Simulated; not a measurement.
## Energy ranking of Ca₂SnN structures

Method: DFT PBE, scalar-relativistic, plane waves, PAW. All cells share a 420 eV cutoff and Γ-centred k meshes spaced at most about 0.3 Å⁻¹ (about 0.25 or finer for metals, 2π included). No spin polarisation.

The zero of energy is the elements' standard structures at the same level (N₂ as a molecule); no fitted shifts are applied. The references include grey tin.

Temperature and zero-point effects are left out. The comparison covers the computed candidates alone. In P4/mmm at 20.0 Å³/atom, P3m1, P4/mmm at 22.5 Å³/atom, I4/mmm, P4/mmm at 25.6 Å³/atom and others an odd number of electrons in the primitive cell allows no gap without spin; a larger cell or a magnetic state could open one. A magnetic state wasn't ruled out in cells without spin, among them P4/mmm at 20.0 Å³/atom, P3m1, P4/mmm at 22.5 Å³/atom, I4/mmm, P4/mmm at 25.6 Å³/atom and others.

Invented guesses were relaxed alike, and ends that match in structure were merged. ΔE counts from the first row. Coordination counts Ca or Sn atoms around N (for each partner element, those within 1.25 times its shortest distance or 1.15 times the sum of covalent radii, where it is the nearest in units of that sum or under 1.3; the shortest distance is added where it exceeds 1.18 times the sum of covalent radii). The ends were matched against large subsets of the Crystallography Open Database and the Materials Project, so a missing match doesn't prove that a structure is unreported.

```csv
#,reached from,type and space group,atoms,Å³/atom,coordination,ΔE (meV/atom),gap on mesh (eV),in databases
1,random cell,P4/mmm (No. 123),4,20.0,N 8,0,0.00,no match
2,LuAgTe2 type (P3m1),P3m1 (No. 156),4,26.1,N 4,166,0.00,no match
3,AlCuPt2 type (P4/mmm),P4/mmm (No. 123),4,22.5,N 8 from 3.1 Å,666,0.00,no match
4,VSnRh2 type (I4/mmm),I4/mmm (No. 139),4,22.3,N 8 from 3.1 Å,696,0.00,no match
5,LiSmSe2 type (P4/mmm),P4/mmm (No. 123),4,25.6,N 6 from 2.9 Å,808,0.00,no match
6,random cell,P4/mmm (No. 123),4,26.7,N 4,1057,0.00,no match
7,random cell,P6/mmm (No. 191),4,32.3,N 2,1210,0.00,no match
```

The lowest: Space group P4/mmm (No. 123), tetragonal, a = 3.119 Å, c = 8.234 Å. Around Ca lie 4 N at 2.57 Å, 1 Ca at 2.66 Å, 4 Ca at 3.12 Å and 4 Sn at 3.56 Å; Sn has 4 Sn at 3.12 Å and 8 Ca at 3.56 Å; N is surrounded by 8 Ca at 2.57 Å and 4 N at 3.12 Å. Its energy over the elements is −0.47 eV/atom. A negative formation energy is needed for stability but isn't enough: competing phases decide. An observed structure of this formula, if there is one, may be missing.

```yaml
crystal:
  lattice:
    - [3.11916, 0.00000, 0.00000]
    - [0.00000, 3.11916, 0.00000]
    - [0.00000, 0.00000, 8.23418]
  atoms:
    - { symbol: Ca, position: [0.50000, 0.50000, 0.83864] }
    - { symbol: Ca, position: [0.50000, 0.50000, 0.16136] }
    - { symbol: Sn, position: [0.00000, 0.00000, 0.50000] }
    - { symbol: N, position: [0.00000, 0.00000, 0.00000] }
```

The second: Space group P3m1 (No. 156), trigonal, a = 3.755 Å, c = 8.545 Å. Ca on its first site is surrounded by 3 N at 2.32 Å, 9 Ca at 3.66–3.75 Å and 3 Sn at 3.70 Å; Ca on its second site has 1 N at 2.11 Å, 3 Sn at 3.38 Å and 9 Ca at 3.66–3.75 Å; Sn is surrounded by 3 Ca at 3.38 Å, 3 Ca at 3.70 Å and 6 Sn at 3.75 Å; around N lie 1 Ca at 2.11 Å and 3 Ca at 2.32 Å. Counting Ca or Sn atoms around N, the first has N 8 and the second has N 4. Cells relaxed within their symmetry can be saddle points.

```
Ca Sn N
1.0
     3.75463    0.00000    0.00000
    -1.87731    3.25160    0.00000
     0.00000    0.00000    8.54509
Ca Sn N
2 1 1
Direct
  0.66667 0.33333 0.92504
  0.33333 0.66667 0.27054
  0.00000 0.00000 0.57371
  0.33333 0.66667 0.02312
```

Some types were kept out of the candidates beforehand, so the set may lack a known form.
